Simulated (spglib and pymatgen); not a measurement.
A powder of ZnS is trigonal.

Simulated powder pattern, Cu Kα, λ = 1.54184 Å (kinematic, ideal powder, no thermal factors, no anomalous dispersion; the 18 strongest lines at most, above 1 %, up to 2θ = 90°):

| 2θ (°) | I/Imax (%) |
|---|---|
| 27.66 | 19 |
| 27.99 | 10 |
| 28.40 | 83 |
| 28.67 | 83 |
| 28.88 | 59 |
| 29.42 | 35 |
| 30.02 | 18 |
| 32.16 | 9.9 |
| 32.98 | 10 |
| 33.84 | 11 |
| 46.88 | 30 |
| 47.78 | 100 |
| 48.15 | 25 |
| 49.43 | 18 |
| 50.73 | 11 |
| 56.52 | 11 |
| 56.68 | 67 |
| 89.09 | 16 |

Task: What lattice and cell parameters give these lines?

Result: Centring P, a = b = 3.807 Å, c = 62.278 Å, α = β = 90.00°, γ = 120.00°. Lines: 27.66° (1 0 -1 4)+(0 1 -1 4), 27.99° (1 0 -1 5)+(0 1 -1 5), 28.40° (0 1 -1 6)+(1 0 -1 6), 28.67° (0 0 0 20), 28.88° (1 0 -1 7)+(0 1 -1 7), 29.42° (0 1 -1 8)+(1 0 -1 8), 30.02° (1 0 -1 9)+(0 1 -1 9), 32.16° (1 0 -1 12)+(0 1 -1 12), 32.98° (0 1 -1 13)+(1 0 -1 13), 33.84° (1 0 -1 14)+(0 1 -1 14), 46.88° (0 1 -1 26)+(1 0 -1 26), 47.78° (1 1 -2 0), 48.15° (1 0 -1 27)+(0 1 -1 27), 49.43° (0 1 -1 28)+(1 0 -1 28), 50.73° (1 0 -1 29)+(0 1 -1 29), 56.52° (2 0 -2 6)+(0 2 -2 6), 56.68° (1 1 -2 20), 89.09° (3 0 -3 0). The structure behind the pattern has space group P3m1 (No. 156); the lines alone need not fix it.

Coordinates from mp-556732 of the Materials Project (computed, not measured). By spglib and pymatgen, symprec 0.01 Å.
